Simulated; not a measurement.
**ZnAgF₃: stationary points along a deformation path**

Method: DFT LDA, scalar-relativistic, plane waves, PAW. The runs took a 420 eV cutoff, a Γ-centred 8×8×8 mesh and Gaussian smearing (0.05 eV). No spin polarisation. Energies are free energies at this smearing, counted from the undisturbed cell; pressure is positive in compression.

Zero of the scan (as given, not relaxed at this level; it stands at 2.1 GPa, and it needn't be the usual structure):

```
Zn Ag F
1.0
     3.89000    0.00000    0.00000
     0.00000    3.89000    0.00000
     0.00000    0.00000    3.89000
Zn Ag F
1 1 3
Direct
  0.50000 0.50000 0.50000
  0.00000 0.00000 0.00000
  0.50000 0.50000 0.00000
  0.00000 0.50000 0.50000
  0.50000 0.00000 0.50000
```

At fixed volume and fractional coordinates, lengths along (0.000, 0.000, 1.000) are scaled against those across it; ρ is that ratio over its starting value. V = 11.773 Å³/atom. Δσ is the stress along the axis less the mean stress across it (compression positive).

```csv
ρ,ΔE (meV/atom),Δσ (GPa),space group
0.650,997.5,136.23,P4/mmm
0.707,546.4,85.96,P4/mmm
0.780,233.8,46.82,P4/mmm
0.850,86.8,24.52,P4/mmm
0.920,20.4,10.55,P4/mmm
0.960,4.6,4.77,P4/mmm
1.000,0.0,0.00,Pm-3m
1.050,6.1,-5.09,P4/mmm
1.100,23.0,-9.66,P4/mmm
1.200,82.5,-18.40,P4/mmm
1.300,172.0,-27.43,P4/mmm
1.414,307.7,-39.02,P4/mmm
1.500,434.0,-48.43,P4/mmm
```

**Question.** How does the stress give the slope of the energy, and where is the energy stationary?

**Answer.** Along the path d ln(length) is 2/3 d ln ρ on the axis and −1/3 d ln ρ across it, so dE/d ln ρ = −(2/3) V Δσ: the energy falls with ρ where Δσ is positive. Δσ vanishes or changes sign at ρ = 1.000 (Pm-3m), a minimum at 0.0 meV/atom. Pairs of stationary points between two samples would go unseen, and could change a minimum read from distant neighbours into a maximum. At ρ = 1.000 the cell is cubic, where symmetry alone makes the stress isotropic and the slope zero.

**Question.** Which shear constant sets the curvature at ρ = 1?

**Answer.** For a cubic crystal E/V = (2/3) C (ln ρ)² with C = C′ = (C11 − C12)/2, so Δσ = −2C ln ρ. The parabola of Δσ against ln ρ through ρ = 0.960, 1 and 1.050 gives C ≈ 56 GPa with the ions clamped, rough because the steps are large. It is the stress–strain coefficient at this cell's pressure of 2.1 GPa, not the zero-pressure constant.

**Question.** Integrate that slope from ρ = 1 to 0.850 by the trapezoid rule.

**Answer.** With V/N in Å³ and 1 eV/Å³ = 160.2 GPa the slopes at ρ = 1.000, 0.960, 0.920, 0.850 are 0, -234, -517, -1201 meV/atom per unit of ln ρ. The steps add 4.8 + 16.0 + 68.0 = 88.7 meV/atom, against 86.8 from the energies; the trapezoid rule misses the curvature of the slope within each step.

The gap closes along the scan, which can put kinks into the curve.

Symmetry holds off the tilts and polar distortions that many cubic perovskites undergo.

Cost: 13 of the runs behind this (LDA single point; inputs of 5 atoms) took 3.1 to 7.4 s of wall time each (median 7 s), on one thread (processor not recorded). The program was a development build.
